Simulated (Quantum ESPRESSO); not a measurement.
Field gradients of ZrO₂ from PBE PAW (JTH datasets; density from pw.x of a modified build of Quantum ESPRESSO, gradients reconstructed from it by a script), 22.5 Ha, k-mesh 5×5×7 through Γ:

```xyz
6
Lattice="4.8677 0.0000 0.0000 0.0000 4.8677 0.0000 0.0000 0.0000 3.2588" Properties=species:S:1:pos:R:3 pbc="T T T"
Zr     0.0000     0.0000     0.0000
Zr     2.4339     2.4339     1.6294
O      3.3801     1.4876     0.0000
O      1.4876     3.3801     0.0000
O      0.9463     0.9463     1.6294
O      3.9214     3.9214     1.6294
```
The geometry is a computed Materials Project entry, not a measured one. It is ZrO2 in P4₂/mnm; whether this form has been observed was not checked. Stability against distortions was not tested. The run has no spin polarisation.

Vzz is the sum of three terms, each taken along its main axis: the smooth valence density, the ions (nucleus and frozen core) with the augmentation charges of all other spheres, and the all-electron minus smooth density in the atom's own sphere. The split hangs on the datasets.  Cores are frozen. Against all-electron runs on small test molecules, this scheme's |Vzz| missed by −2 to +6 % on O. Zr had no test against all-electron runs.

```tsv
site	smooth valence density	ions and other spheres	own sphere	Vzz (a.u.)
Zr (atoms 1, 2)	0.110	-0.110	?	?
O (atoms 3, 4, 5, 6)	0.459	-0.497	?	?
```

### Question
What belongs in the gaps?

### Answer

- Zr (atoms 1, 2), own sphere: 0.696
- Zr (atoms 1, 2), Vzz (a.u.): 0.696
- O (atoms 3, 4, 5, 6), own sphere: -0.075
- O (atoms 3, 4, 5, 6), Vzz (a.u.): -0.114
